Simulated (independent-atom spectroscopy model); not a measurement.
## Angle-resolved photoemission from 3.6 nm Be on SiC

Simulated: angle-resolved photoelectron peak ratio of a uniform film on a substrate, with effective attenuation lengths from TPP-2M inelastic mean free paths (nominal band gaps) corrected for elastic scattering by the single-scattering albedo, Dirac-Hartree-Slater cross sections, magic-angle geometry in the dipole approximation. Angles are from the surface normal. Film Be (1.68 g/cm³) on SiC (3.21 g/cm³), photon energy 1253.6 eV, peaks Be 1s (film) and C 1s (substrate).

Attenuation lengths: 2.67 nm for the film peak in the film, 2.34 nm for the substrate peak in the film and 1.93 nm in the substrate.

The ratio is R = R∞·[1 − exp(−d/(L_f cos θ))]/exp(−d/(L_s cos θ)), with L_f and L_s the first two lengths and R∞ = 0.6475 the ratio of the bulk signals, which holds the third.

```
emission angle (°)  film/substrate ratio
                 0                  2.24
                10                  2.31
                20                  2.54
                30                  3.03
                40                  4.01
                45                  4.87
                50                  6.25
                55                  8.60
```
